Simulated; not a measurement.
Each is relaxed and computed with LDA in a plane-wave PAW code. Which is the only metal?
A. MgO, rock salt
B. MgTe, rock salt
C. SiC, 6H polytype
D. SiW, rock salt

D, SiW, rock salt. SiW: metal; SiC: gap 1.97 eV (indirect); MgTe: gap 0.38 eV (indirect); MgO: gap 5.03 eV (direct). Constructed cells (a structure type filled with these elements, in neither database checked): SiW, rock salt. 6H is one of the common polytypes of SiC at ambient conditions. Standing as an ambient phase not checked: MgTe, rock salt. Unstable at this level: SiW, rock salt. All cells were relaxed under the symmetry of their starts (and spin orders); stability against distortions was not tested throughout. Rows with no word on spin ran without spin polarisation. Spin–orbit coupling is left out wherever it is not named.

Potentials: the later of the program's two PAW sets.
